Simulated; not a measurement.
## zincblende-structured AcP

Computed with an electronic-structure code (plane waves, PAW, 600 eV cutoff): PBEsol, scalar-relativistic, no spin polarisation, 6×6×6 k-mesh, Gaussian smearing of 0.05 eV. The datasets are the program's generated set soft_2.

```
Ac P
1.0
     0.00000    3.39334    3.39334
     3.39334    0.00000    3.39334
     3.39334    3.39334    0.00000
Ac P
1 1
Direct
  0.00000 0.00000 0.00000
  0.25000 0.25000 0.25000
```

The structure was built from a prototype; whether the compound forms in it isn't claimed.

Cell and atoms are those of this level's equilibrium.

The cell has space group F-43m (read at 0.01 Å). In it the stress is 0.00, 0.00, 0.00, 0.00, 0.00, 0.00 GPa and the largest force component 0.000 eV/Å. Each change below starts from this cell, without further relaxation. Stress is in GPa, positive in compression, in the order xx, yy, zz, yz, xz, xy; energies are counted from the cell above.

Problem. What happens when atom 1 (Ac) is moved by 0.12 Å along z?

Solution. The energy changes by 40.4 meV per cell, and the force on it along the shift is -0.673 eV/Å (−F/u = 5.61 eV/Å²). Stress: 0.30, 0.30, 0.00, 0.00, 0.00, 1.97. The gap on the mesh goes from 1.19 eV to 1.17 eV.
| atom | Fx (eV/Å) | Fy | Fz |
| --- | --- | --- | --- |
| Ac1 | 0.000 | 0.000 | -0.673 |
| P2 | 0.000 | 0.000 | 0.673 |
In a harmonic crystal the energy would rise by −½F·u = ½ × 5.61 × 0.12² eV = 40.4 meV, which matches.

Problem. What stress follows from an engineering strain of 1 % in zz, atoms carried along?

Solution. -0.43, -0.43, -0.47, 0.00, 0.00, 0.00 GPa; the energy changes by 1.1 meV per cell.
The change of the stress over the strain gives a clamped-atom stiffness of about 47 GPa for this component, a secant value that lies under the elastic constant in tension and over it in compression, by several per cent for each per cent of strain.
In a harmonic crystal the energy would rise by V(½Cε² − σ₀ε), with σ₀ the stress of the unstrained cell, = 1.1 meV, which matches.

Kohn–Sham gaps of semilocal functionals lie under measured ones, often by a third or more. These numbers lack spin–orbit coupling.

Cost: 3 timed runs behind this (PBEsol single point; inputs of 2 atoms) needed 1.9 to 4.5 s of wall time each, on 4 threads of Intel Xeon Platinum 8559C (Emerald Rapids). Launch command: `dft run input.yaml --threads 4 --pin off --max-ram 4096MiB --backend cpu --events-out ev --progress --plain --runs-dir out`. The hosts were shared, and the program was a development build.
